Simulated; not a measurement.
The calculation used DFT PBE, scalar-relativistic, plane waves, PAW. All cells share a 420 eV cutoff and Γ-centred k meshes spaced about 0.3 Å⁻¹ or finer (0.25 for metals, 2π included). No spin polarisation.

A search for Ga4TeO relaxed 26 candidates briefly (structure types from databases with the species swapped, cells proposed by chemical analogy and random cells on Wyckoff sites, of up to 6 atoms) and refined the best few, then tested the leader with random kicks.

The zero of energy is the elements' standard structures at the same level (O₂ as a molecule); no fitted shifts are applied.

Task: Which structure came out lowest?

Result: Space group P1 (No. 1), triclinic, a = 4.562 Å, b = 4.864 Å, c = 6.526 Å, α = 80.6°, β = 78.4°, γ = 81.2°. Ga on its first site has 2 Ga at 2.49–2.50 Å, 1 Ga at 2.67 Å and 1 Te at 2.77 Å; Ga on its second site has 1 O at 1.92 Å, 2 Ga at 2.67–2.73 Å and 1 Te at 3.02 Å; Ga on its third site is surrounded by 1 O at 1.96 Å, 2 Ga at 2.49–2.50 Å and 1 Te at 2.81 Å; around Te lie 5 Ga at 2.77–3.18 Å; O has 3 Ga at 1.92–1.98 Å; 1 more site not described. It came from a cell built on the sites of a database cell of BaCaI4 (P2/m), after a further fall when its atoms were moved at random. Its energy over the elements is −0.44 eV/atom, and it has no gap on the mesh. Its phonons weren't computed. 1 other screened cell within 0.15 eV/atom of the leader went unrefined. 1 candidate of the short list didn't finish refining.

```
CELL_PARAMETERS angstrom
4.56216 0.00000 0.00000
0.74188 4.80667 0.00000
1.30813 0.87481 6.33391
ATOMIC_POSITIONS crystal
Ga 0.06138 0.46089 0.72308
Ga 0.35686 0.26881 0.36840
Ga 0.52844 0.67299 0.71273
Ga 0.74386 0.66390 0.23248
Te 0.20944 0.00920 0.01695
O 0.60002 0.92421 0.44636
```

It is the lowest that this search found, not a proven ground state; larger cells weren't tried, and a mixture of other phases may lie lower. These runs have no spin–orbit coupling, which can matter for Te. The zero gap may come from the functional, which often closes small gaps, or the cell may be a true semimetal. The reference form of Te is held partly by dispersion forces, which this level lacks. The runs of the search kept here took about 260 CPU minutes on Arm Neoverse V2, a shared host. Some candidate types were left out of the draw beforehand, so a known form may be missing.
